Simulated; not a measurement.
## Stress against strain in Si

```
CELL_PARAMETERS angstrom
0.00000 2.71547 2.71547
2.71547 0.00000 2.71547
2.71547 2.71547 0.00000
ATOMIC_POSITIONS crystal
Si 0.50000 0.50000 0.50000
Si 0.75000 0.75000 0.75000
```

Atom numbers follow the list: Si1, Si2.

The structure is an experimental refinement, used without relaxation.

These are results of DFT, LDA, all-electron LAPW, scalar-relativistic, not measurements.

Settings: a Γ-centred 11×11×11 k mesh, Fermi–Dirac smearing of 0.08 eV, basis error target 0.25 meV/atom, no spin polarisation.

The strain is applied along the Cartesian axes of the cell as listed (γ is the engineering shear, twice εxy = εyz = εzx). Fractional coordinates are held (clamped ions).

σ is the change of stress from the unstrained cell, whose pressure is -1.55 GPa (positive in compression); in σ tension is positive, so slopes are stress–strain coefficients at that pressure.

Only quantities that a quadratic follows smoothly over the whole series are listed; rougher ones are left out.

```csv
γ,σxy (GPa)
-0.0300,-3.22
-0.0200,-2.10
-0.0100,-1.02
0.0000,0.00
0.0100,0.98
0.0300,2.83
```

(1) Fit the series and read off the stiffness at zero strain.

(2) One run, at γ = 0.0200, is withheld. Predict its row.

## Answers

(1) Least-squares fits y = p0 + p1 x + p2 x² to the rows give σxy (GPa): p1 = 101, p2 = -220. So C44 (clamped ions) = 101 GPa.

(2) The fits give 1.93; the run gave 1.92.

Cost: 7 timed runs behind this (inputs of 2 atoms) needed 7.9 to 22 s of wall time each (median 21 s), on one thread of various Arm Neoverse and Intel Xeon processors. Launch command: `dft run input.yaml --threads 1 --pin off --max-ram 3072MiB --backend cpu --events-out ev --progress --plain --runs-dir out`. The hosts were shared, and the program was a development build.
